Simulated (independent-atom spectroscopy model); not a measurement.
Calculated for a thin film: kinematic factor at the mean atomic weight, Rutherford cross section in the laboratory frame with L'Ecuyer screening, area = atoms × cross section. Energy loss, isotope splitting and nuclear resonances are left out, resolution is ideal, and atoms about as light as the ion give no peak. Conditions: 2 MeV ⁴He ions, scattering angle 165°.

Q: Which composition gives this spectrum?

```tsv
energy (keV)	relative intensity
433	2.2
1438	27.3
1697	100.0
```

In this model the signal per atom, relative to the largest, is 0.0108 for the peak at 433, 0.273 for the peak at 1438, 1.00 for the peak at 1697.

A. Ti₃B₄Mo
B. Ti₃B₄Mo₃
C. TiB₂Mo
D. TiB₄Mo

A: C. Assignments: 433 B, 1438 Ti, 1697 Mo. Intensity over signal per atom gives B 2.2/0.0108 ≈ 200, Ti 27.3/0.273 ≈ 100, Mo 100.0/1.00 ≈ 100, in the ratio 2 : 1 : 1.
